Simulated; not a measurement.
Input:

Input:
```yaml
crystal:
  lattice:
    - [3.1850391434, 0.0, 0.0]
    - [-1.5925195717, 2.7583248102, 0.0]
    - [0.0, 0.0, 5.1786317629]
  atoms:
    - { symbol: Ga, position: [0.6666666667, 0.3333333333, 0.4988882675] }
    - { symbol: Ga, position: [0.3333333333, 0.6666666667, 0.9988882675] }
    - { symbol: N, position: [0.6666666667, 0.3333333333, 0.8761117325] }
    - { symbol: N, position: [0.3333333333, 0.6666666667, 0.3761117325] }
kpoints:
  mp_grid: { grid: [7, 7, 4] }
hamiltonian:
  xc: hse06
  pseudopotentials: { paw: { folder: ./paw }, kind: paw }
scf:
  occupations: { method: fixed }
checkpoint: { read: static.run }
output: { bader: true, populations: true }
```

Output (shortened):

```
WARN checkpoint.read: basis.xc_grid differs: saved 2, current 1 (points along each axis for each point of the dense box …
WARN checkpoint.read: where the exact-exchange loop starts from the saved orbitals it accepts no state on its first cycle, because this run solves another …
Pseudopotential: Ga, paw, valence charge 13
Pseudopotential: N, paw, valence charge 5
Functional definition: HSE06
davidson cushion auto → on  (no smearing: the cushion is to keep the highest requested band from converging to the state above it …
Crystal: 4 atoms, lattice volume = 45.496 Å³
Basis set: ecut = 420 eV, 893 PW (Γ)
Bands: 22, of which v1, the nominal top of the filled ones, is band 18 counted from 1 (17 counted from 0)
Symmetry: 12 space group operations
Space group: P63mc (ITA 186), of the structure as read, at distance tolerance 3.6e-5 Å
k-points: 24 of 196 (time reversal used)
Exchange kernel: α = 0.2500, screened, ω = 0.2079 Å⁻¹, Wigner–Seitz truncation, v(0) = 1046.1508 eV·Å³, q-mesh 7×7×4, nearest image of the exchange supercell L …
Frozen-core exchange: fock
iter 1 solved again at ethr=3.06e-10 eV; its pass at ethr=1.00e-1 eV (dr2=1.10e-7 eV) is discarded
SCF iter   1: F=—  HF=-8336.820241 eV  |F-HF|=—  |Δ(HF+E_count)|=         —  Δρ=4.09e-5  dr2=5.14e-7  ethr=3.06e-10  ⟨swp⟩=4.9  Hψ=2946  notcnv=0
preconditioner: auto → none
SCF iter   2: F=—  HF=-8336.820240 eV  |F-HF|=—  |Δ(HF+E_count)|=   1.49e-7  Δρ=1.55e-5  dr2=1.03e-7  ethr=3.06e-10  ⟨swp⟩=4.0  Hψ=1581  notcnv=0
SCF iter   3: F=-8336.820240 eV  HF=-8336.820240 eV  |F-HF|=4.01e-9  |Δ(HF+E_count)|=   2.11e-8  Δρ=7.36e-6  dr2=5.35e-8  ethr=1.58e-10  ⟨swp⟩=3.0  Hψ=1384  notcnv=0
SCF 1 converged in 3 iterations: F = -8336.820240 eV  dr2 = 5.35e-8
hybrid outer 1: dexx = +2.365e-7 eV, tail = 3.93e-6 eV
Crystal: 4 atoms, lattice volume = 45.496 Å³
Exchange kernel: α = 0.2500, screened, ω = 0.2079 Å⁻¹, Wigner–Seitz truncation, v(0) = 1046.1508 eV·Å³, q-mesh 7×7×4, nearest image of the exchange supercell L …
Frozen-core exchange: fock
SCF iter   1: F=—  HF=-8336.820276 eV  |F-HF|=—  |Δ(HF+E_count)|=         —  Δρ=2.66e-5  dr2=2.53e-7  ethr=5.46e-8  ⟨swp⟩=2.0  Hψ=1176  notcnv=0
preconditioner: auto → none
iter 2 solved again at ethr=6.26e-12 eV; its pass at ethr=6.86e-10 eV (dr2=2.25e-9 eV) is discarded
SCF iter   2: F=-8336.820276 eV  HF=-8336.820276 eV  |F-HF|=1.73e-9  |Δ(HF+E_count)|=   6.14e-8  Δρ=3.45e-6  dr2=2.65e-8  ethr=6.26e-12  ⟨swp⟩=3.5  Hψ=3193  notcnv=0
SCF 2 converged in 2 iterations: F = -8336.820276 eV  dr2 = 2.65e-8
hybrid outer 2: dexx = +1.679e-7 eV, tail = 5.64e-8 eV, Δε = 8.73e-4 eV (about 1.26e-4 eV left of the loop's levels)
hybrid SCF converged: 2 outer / 5 inner (+0 warm-up), last move |dexx| = 1.68e-7 eV, tail = 5.64e-8 eV
Stability not checked (fock_operator)
Free energy (F): -8336.820276 eV
Frozen-core exchange: fock
Harris-Foulkes:  -8336.820276 eV  (|F-HF|=1.73e-9)
Internal energy: -8336.820276 eV  (E = F + TS)
E sigma→0 (E₀):  -8336.820276 eV
Fermi energy:    8.908932 eV
--- Per-component energies (eV) ---
  E_band       = -90.514099
  E_kinetic    = 480.767263
  E_local      = -2832.197492  (includes V_loc(G=0)·N_el)
  E_nonlocal   = -109.485789
  E_hartree    = 1801.519636
  E_xc         = -197.027201
  E_vxc        = -209.354229  (∫ρ·V_xc dr)
  E_exx        = -124.051484  (= α·E_x^exact, valence–valence)
  E_paw        = -4178.677524  (= ΣΔE_a)
  E_vpaw       = -775.181273  (= ΣTr[D̂ρ^β])
  E_aug_tail   = 0.001463  (compensation charges beyond the density's cutoff)
  E_ewald      = -3177.849356
  E_core_change = 0.180208  (= ΣΔE_core)
  E_smearing   =  0.000000  (= −TS)
  E_closure    =  0.000000  (closes the sum)
  Σ components = -8336.820276   (vs F -8336.820276, Δ=-1.82e-12)
  [band-id]    e_kinetic+e_local+e_nonlocal+2·e_hartree+e_vxc+2·e_exx+e_vpaw+e_augmentation_tail = -90.513755   (vs E_band -90.514099, Δ=3.44e-4)
--- Band table (eV; the first three rows and the last of 24) ---
  k-point 0: bands = ["-8.6047", "-8.0255", "-6.7593", "-6.7436", "-6.7436", "-6.6838", "-6.6838", "-6.4905", "-6.4905", "-6.4008", "-6.4008", "-4.6956", "1.3454", "7.7835", "7.7835", "8.8889", "8.9089", "8.9089", "12.1121", "14.6041"]
  k-point 1: bands = ["-8.4474", "-8.0429", "-6.7396", "-6.7396", "-6.6970", "-6.6970", "-6.6646", "-6.4731", "-6.4731", "-6.4100", "-6.4100", "-5.3012", "2.4482", "7.3572", "7.9406", "7.9406", "8.7365", "8.7365", "13.3148", "14.7212"]
  k-point 2: bands = ["-8.1669", "-8.1669", "-6.7226", "-6.7226", "-6.7226", "-6.7226", "-6.4376", "-6.4376", "-6.4376", "-6.4376", "-6.2137", "-6.2137", "4.8071", "4.8071", "8.3311", "8.3311", "8.3311", "8.3311", "14.5894", "14.5894"]
  k-point 23: bands = ["-7.9117", "-7.9117", "-6.6311", "-6.6311", "-6.6062", "-6.6062", "-6.4890", "-6.4890", "-6.4367", "-6.4367", "-4.3007", "-4.3007", "2.3417", "2.3417", "4.7293", "4.7293", "7.2835", "7.2835", "16.4421", "16.4421"]
  guard bands above this table: 2 of the run's 22 bands. The solve was not asked for them (output.publish_guard_bands: true or output.eigenvalues …
--- Löwdin populations: 4 sites ---
  site symbol       q [e]
     0     Ga     12.1449
     1     Ga     12.1449
     2      N      5.8236
     3      N      5.8236
  spilling = 0.001748 (of n_electrons = 36.000000)
--- Bader charges: 4 sites ---
  site symbol  charge [e]  shift [e]
     0     Ga      1.6745     0.0130
     1     Ga      1.6746     0.0130
     2      N     -1.6745     0.0130
     3      N     -1.6745     0.0130
  shift: an alarm, by how much a part of what the PAW files miss would move the charge. Where it is large, compare
  with a run on PAW files of another source; a small one proves nothing
  estimated error of the sums over rays = 4.0e-4 e
```

Cost: very roughly 70 core-seconds on shared cores.

Space group P6_3mc (wurtzite). The HSE06 relaxation kept the symmetry of its start. Scalar-relativistic: spin–orbit coupling is off unless named, which matters more the heavier the elements.

Potentials: the earlier of the program's two PAW sets. The files were generated under PBE; for other functionals the program regenerates the frozen cores, and for LDA and PBEsol the local potential too.

The program is a plane-wave DFT code.
